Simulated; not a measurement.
Ge (diamond), conventional cell a = 5.700 Å, b = 5.700 Å, c = 5.700 Å, α = 90.00°, β = 90.00°, γ = 90.00°. The calculation uses the primitive cell of 2 atoms, to which meshes and values per cell refer.

This relaxed cell (volume V₀) is scaled evenly in all directions, its shape held. Symmetry pins the atoms to their sites.

The numbers are results of PBE-D3(BJ) (plane waves to 420 eV, PAW, scalar-relativistic), not measurements. k mesh 10×10×10 (Γ-centred), Fermi-Dirac smearing 0.05 eV. E stands for the smeared free energy. Compression counts positive. Ge was relaxed with its symmetry unable to fall. The relaxation of Ge began in C2/m and ended in this group. ΔE is measured from the relaxed starting cell.

The scan covers V/V₀ from 0.940 to 1.060 in 9 points.

Task: What bulk modulus B₀ follows from a third-order Birch-Murnaghan fit?

Result: 62.7 GPa.

Task: What is the fitted pressure derivative B₀′?

Result: 5.2.

(A scan under strain: stresses follow from slopes of the energy per volume, elastic moduli from its curvatures.)
